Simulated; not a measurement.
Question: Free-standing sheets of CaSe, square layer and SrTe, P-3m1 layer are relaxed with DFT-PBE with PAW potentials. Aligned at the vacuum level, what band offsets and what type of junction result?

Answer: CaSe: VBM -4.93, CBM -2.53 eV; SrTe: VBM -5.20, CBM -2.21 eV. Valence offset 0.28 eV (CaSe higher), conduction offset 0.32 eV (CaSe lower): type I (straddling).

Natural alignment of Kohn–Sham levels: no interface dipole, strain or quasiparticle shift.

All cells were relaxed under the symmetry of their starts (and spin orders); stability against distortions was not tested throughout. Scalar-relativistic: spin–orbit coupling is off unless named, which matters more the heavier the elements. Constructed layers (a layer type filled with these elements): CaSe, square layer; SrTe, P-3m1 layer.

Potentials: the later of the program's two PAW sets.

Edges and masses are those of Kohn–Sham bands, whose gap is no quasiparticle gap.
